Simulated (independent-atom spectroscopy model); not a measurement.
# X-ray reflectivity of InSb / Si

Calculated: specular X-ray reflectivity by Parratt recursion with Névot-Croce roughness and Henke factors; no beam divergence or background; θ is the grazing angle of incidence, not 2θ. Photon energy 10000 eV; layers from the top.

| layer | density (g/cm³) | thickness (nm) | roughness of its top (nm) |
| --- | --- | --- | --- |
| InSb | 5.61 | 13.8 | 0.72 |
| Si | 2.33 | substrate | 0.17 |

| θ (°) | log₁₀ R |
| --- | --- |
| 0.1 | -0.03 |
| 0.15 | -0.05 |
| 0.2 | -0.11 |
| 0.25 | -0.29 |
| 0.3 | -0.80 |
| 0.35 | -1.96 |
| 0.4 | -1.91 |
| 0.45 | -1.80 |
| 0.5 | -2.12 |
| 0.55 | -2.96 |
| 0.6 | -3.24 |
| 0.65 | -2.75 |
| 0.7 | -2.77 |
| 0.75 | -3.17 |
| 0.8 | -4.35 |
| 0.85 | -3.93 |
| 0.9 | -3.47 |
| 0.95 | -3.50 |
| 1 | -3.92 |
| 1.05 | -5.30 |
| 1.1 | -4.54 |
| 1.15 | -4.08 |
| 1.2 | -4.10 |
| 1.25 | -4.47 |
| 1.3 | -5.30 |
| 1.35 | -4.98 |
| 1.4 | -4.61 |
| 1.45 | -4.61 |
| 1.5 | -4.89 |
| 1.55 | -5.33 |
| 1.6 | -5.27 |
| 1.65 | -5.05 |
| 1.7 | -5.04 |
| 1.75 | -5.22 |
| 1.8 | -5.47 |
| 1.85 | -5.49 |
| 1.9 | -5.39 |
| 1.95 | -5.40 |
| 2 | -5.51 |
| 2.05 | -5.65 |
| 2.1 | -5.70 |
| 2.15 | -5.68 |
| 2.2 | -5.70 |
| 2.25 | -5.77 |
| 2.3 | -5.86 |
| 2.35 | -5.91 |
| 2.4 | -5.93 |
| 2.45 | -5.96 |
| 2.5 | -6.01 |
| 2.55 | -6.07 |

The reflectivity stays below one half from 0.3° on. Away from its ends the grid shows 7 minima deeper than 0.02 in log₁₀ R, and log₁₀ R is -6.1 at 2.55°.
